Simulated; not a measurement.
Monolayer Ta2CF2 (M2XT2 MXene (fcc sites)-type, P-3m1 in the vacuum cell, 5 atoms) under equal strain ε along x and y, atoms relaxed, the unnamed program at the r²SCAN+D4 level (PAW). Strained cells keep size and symmetry, so buckling is not allowed; words on stability below refer to the unstrained layer.

| ε (%) | tension xx (N/m) |
|---|---|
| -4 | ? |
| -2 | -5.06 |
| 0 | 0.01 |
| 2 | 3.67 |
| 4 | 4.63 |

Q: Fit the shown tensions and predict the withheld one.

A: A parabola gives σ = 0.20 + 215.0ε + (-2569)ε² N/m, whose slope estimates C11 + C12. At ε = -0.04 that is -12.51 N/m. The run itself gave -10.89 N/m.

The layer was typed in or built on a layer type; whether it exists free-standing was not checked. Symmetry was held in the r²SCAN+D4 relaxation; whether a distortion lowers the energy is not shown. No spin polarisation was allowed. Spin–orbit coupling is left out wherever it is not named.

Potentials: the later of the program's two PAW sets.
